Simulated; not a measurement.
AlN:
Space group P6₃mc (No. 186); a = b = 3.1034 Å, c = 10.0492 Å, α = β = 90.00°, γ = 120.00°

```tsv
atom	site	symmetry	x	y	z
Al	2a	3m.	0.0000	0.0000	0.0015
Al	2b	3m.	0.3333	0.6667	0.2504
N	2a	3m.	0.0000	0.0000	0.3119
N	2b	3m.	0.3333	0.6667	0.0619
```

Relaxed at zero pressure with PBEsol (plane waves, PAW).

### Question
The volume is lowered by 9 % and shape and atoms relax at that volume. What pressure results, and how do the axes share the change?

### Answer
22.7 GPa; a -3.0 %, b -3.0 %, c -3.3 %; the energy rises by 62 meV/atom.

### Question
The gap sampled on the k-mesh is 3.90 eV before. And after?

### Answer
4.00 eV.

### Question
Give the new structure.

### Answer

Space group P6₃mc (No. 186); a = 3.010 Å, b = 3.010 Å, c = 9.720 Å, α = 90.00°, β = 90.00°, γ = 120.00°

| atom | site | symmetry | x | y | z |
|---|---|---|---|---|---|
| Al | 2a | 3m. | 0.0000 | 0.0000 | 0.0017 |
| Al | 2b | 3m. | 0.3333 | 0.6667 | 0.2505 |
| N | 2a | 3m. | 0.0000 | 0.0000 | 0.3118 |
| N | 2b | 3m. | 0.3333 | 0.6667 | 0.0617 |

The phase is kept; no other phase was compared at this pressure.

Space group P6_3mc. A made-up cell: these elements were put on the sites of a structure type. Its sites differ from those of the usual phase in this space group: another stacking or structure type. The PBEsol relaxation kept the symmetry of its start; whether a distortion lowers the energy is not shown.

Potentials: the later of the program's two PAW sets.
